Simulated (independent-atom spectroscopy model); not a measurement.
## X-ray reflectivity of AlN / SiC / Hf / Si

Simulated: specular X-ray reflectivity by Parratt recursion with Névot-Croce roughness and Henke factors; no beam divergence or background; θ is the grazing angle of incidence, not 2θ. Photon energy 8047.8 eV; layers from the top.

| layer | density (g/cm³) | thickness (nm) | roughness of its top (nm) |
| --- | --- | --- | --- |
| AlN | 3.19 | 1.89 | 0.63 |
| SiC | 2.77 | 34.7 | 0.33 |
| Hf | 13.02 | 21.4 | 0.99 |
| Si | 2.33 | substrate | 0.16 |

(θ (°), log₁₀ R): (0.070, 0.00), (0.090, -0.01), (0.110, -0.01), (0.130, -0.01), (0.150, -0.01), (0.170, -0.01), (0.190, -0.02), (0.210, -0.02), (0.230, -0.04), (0.250, -0.11), (0.270, -0.40), (0.290, -0.11), (0.310, -0.18), (0.330, -0.26), (0.350, -0.15), (0.370, -0.15), (0.390, -0.24), (0.410, -0.30), (0.430, -0.28), (0.450, -0.37), (0.470, -0.79), (0.490, -1.61), (0.510, -1.38), (0.530, -0.97), (0.550, -1.01), (0.570, -1.50), (0.590, -2.38), (0.610, -3.03), (0.630, -2.25), (0.650, -1.60), (0.670, -1.55), (0.690, -1.87), (0.710, -2.10), (0.730, -2.08), (0.750, -2.55), (0.770, -3.10), (0.790, -2.35), (0.810, -2.36), (0.830, -2.51), (0.850, -2.20), (0.870, -2.13), (0.890, -2.50), (0.910, -3.59), (0.930, -3.14), (0.950, -3.26), (0.970, -3.57), (0.990, -2.68), (1.010, -2.48), (1.030, -2.71), (1.050, -3.06)

The reflectivity stays below one half from 0.45° on. Away from its ends the grid shows 10 minima deeper than 0.02 in log₁₀ R, and log₁₀ R is -3.1 at 1.05°. Above the critical angle this step would barely resolve the fastest fringes.
